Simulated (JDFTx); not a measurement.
SnO2(001) slab cut from bulk SnO2 (space group Pnnm, indices of the conventional cell, lattice of the Materials Project entry mp-550172, not re-optimised): 12 atoms in 12 planes, a 1x1 cell of 15.52 Å² (|a| = 3.241, |b| = 4.788 Å), 9.0 Å between the outermost planes, O outermost, slab composition Sn4O8, cell height 25.0 Å, 6×4×1 k mesh, Fermi smearing 0.003 Ha, no spin polarisation. Whether this polymorph is the ambient one wasn't checked.

Method: PBE, GBRV ultrasoft potentials, plane waves to 20/100 Ha, in a modified build of JDFTx. Vacuum. The outer atoms relax from bulk positions, keeping the cell's symmetry; the lattice is not PBE's own optimum in this code, and that strain can shift the moves by a few hundredths of an ångström. Input:

```
lattice \
  6.1244133973 0.0000000000 0.0000000000 \
  0.0000000000 9.0480086847 0.0000000000 \
  0.0000000000 0.0000000000 47.2431531156
coords-type Lattice
ion O 0.0000000000 0.7081500000 -0.1808343260 1
ion O 0.0000000000 0.2918500000 -0.1111604740 1
ion O 0.5000000000 0.7918500000 -0.0835027260 1
ion O 0.5000000000 0.2081500000 -0.0138288740 0
ion O 0.0000000000 0.7081500000 0.0138288740 0
ion O 0.0000000000 0.2918500000 0.0835027260 1
ion O 0.5000000000 0.7918500000 0.1111604740 1
ion O 0.5000000000 0.2081500000 0.1808343260 1
ion Sn 0.5000000000 0.5000000000 -0.1459974000 1
ion Sn 0.0000000000 0.0000000000 -0.0486658000 0
ion Sn 0.5000000000 0.5000000000 0.0486658000 0
ion Sn 0.0000000000 0.0000000000 0.1459974000 1
ion-species pseudo/o_pbe_v1.2.upf
ion-species pseudo/sn_pbe_v1.4.upf
elec-cutoff 20 100
elec-ex-corr gga-PBE
coulomb-interaction Slab 001
coulomb-truncation-embed 0 0 0
kpoint-folding 6 4 1
elec-smearing Fermi 0.003
lcao-params 10
elec-n-bands 61
converge-empty-states yes
electronic-scf nIterations 100 energyDiffThreshold 1e-07
ionic-minimize nIterations 10 energyDiffThreshold 1e-5 knormThreshold 4e-4
dump-name vac.$VAR
dump End State Ecomponents EigStats BandEigs Forces ElecDensity IonicPositions Fillings Kpoints Dtot
```

Question: How far do the free atoms of the upper face move along the normal, and how much energy is released?

Answer: O (atom 8) 0.19 Å, Sn (atom 12) 0.01 Å, O (atom 7) 0.06 Å, O (atom 6) -0.01 Å (positive: outward). The free energy falls by 0.595 eV per cell, 307 mJ/m².
